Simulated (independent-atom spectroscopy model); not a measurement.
Ion backscattering of LiY₄Ag₄O₁₂

Material: LiY₄Ag₄O₁₂, density 5.53 g/cm³ (from a DFT-relaxed cell). Calculated for a thin film: kinematic factor at the mean atomic weight, Rutherford cross section in the laboratory frame with L'Ecuyer screening, area = atoms × cross section. Energy loss, isotope splitting and nuclear resonances are left out, resolution is ideal, and atoms about as light as the ion give no peak.

Input settings:

```yaml
task: "rbs"
elements: ["Li", "Y", "Ag", "O"]
counts: [1, 4, 4, 12]
density: 5.53   # g/cm^3
ion: "He"
ion_energy: 2.0   # MeV
scattering_angle: 160   # deg
```

Conditions: 2 MeV ⁴He ions, scattering angle 160°.

| energy (keV) | assignment | relative intensity | kinematic factor | cross section (b/sr) |
| --- | --- | --- | --- | --- |
| 155 | Li | 0.048 | 0.0773 | 0.00575 |
| 742 | O | 7.8 | 0.3708 | 0.0780 |
| 1679 | Y | 68.9 | 0.8396 | 2.07 |
| 1732 | Ag | 100.0 | 0.8659 | 3.01 |

Q: How do the shares of the listed intensity compare with the atomic fractions?

A: Ag: 56.6 % of the intensity, 19.0 % of the atoms; Y: 39.0 % of the intensity, 19.0 % of the atoms; O: 4.4 % of the intensity, 57.1 % of the atoms; Li: 0.0 % of the intensity, 4.8 % of the atoms. The Rutherford cross section grows roughly as Z².
